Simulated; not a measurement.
HgI in space group I4/mmm (No. 139; Hg on 4e, I on 4e) at seven volumes, PBE in a plane-wave PAW code, shape and atoms relaxed at each. One row is withheld.

```csv
V (Å³/atom),P (GPa)
37.042,0.81
38.264,0.45
39.485,0.19
40.706,0.00
41.927,?
43.148,-0.23
44.369,-0.30
```

**Question.** Fit the shown pressures and predict the withheld one.

**Answer.** P = (3/2)B₀(x^(7/2) − x^(5/2))[1 + (3/4)(B′ − 4)(x − 1)] with x = (V₀/V)^(2/3). Least squares on the six rows gives V₀ = 40.690 Å³/atom, B₀ = 5.5 GPa, B′ = 10.16. At V = 41.927, x = 0.9802 and P = -0.14 GPa. The run itself gave -0.13 GPa.

The workflow started from an entry of the Crystallography Open Database (COD). Its standing as an ambient phase is unchecked. The cell was relaxed with PBE under the symmetry of its start; whether a distortion lowers the energy is not shown. The volume lies over 15 % above that of the usual cell of this phase: another minimum, or an error of the functional. A crystal of weakly bound molecules computed without a dispersion correction: the cell and the soft elastic constants depend strongly on that. Scalar-relativistic: spin–orbit coupling is off unless named, which matters more the heavier the elements.

Potentials: the later of the program's two PAW sets.
